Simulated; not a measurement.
A starting guess for SbPt:

```yaml
crystal:
  lattice:
    - [3.35743, 0.00000, 0.00000]
    - [0.00000, 3.35743, 0.00000]
    - [0.00000, 0.00000, 3.35743]
  atoms:
    - { symbol: Pt, position: [0.00000, 0.00000, 0.00000] }
    - { symbol: Sb, position: [0.50000, 0.50000, 0.50000] }
```

Problem. What pressure does PBE (plane waves, PAW) find here?

Solution. 8.1 GPa.

Problem. Cell and atoms are relaxed under the start's symmetry. What changes?

Solution. The volume grows by 5.5 % and the energy changes by -25 meV/atom; space group Pm-3m. Structure at the end of this first relaxation, on a coarse k-mesh:
```yaml
crystal:
  lattice:
    - [3.41761, 0.00000, 0.00000]
    - [0.00000, 3.41761, 0.00000]
    - [0.00000, 0.00000, 3.41761]
  atoms:
    - { symbol: Pt, position: [0.00000, 0.00000, 0.00000] }
    - { symbol: Sb, position: [0.50000, 0.50000, 0.50000] }
```

A made-up cell: these elements were put on the sites of a structure type; neither database checked (COD, Materials Project) lists it. COD files the formula under space group No. 194, so this cell is another polymorph or a model. Whether it is the stable phase at ambient conditions was not checked. Symmetry was held in the PBE relaxation; whether a distortion lowers the energy is not shown. No spin polarisation was allowed. Spin–orbit coupling is left out wherever it is not named.

Potentials: the earlier of the program's two PAW sets.
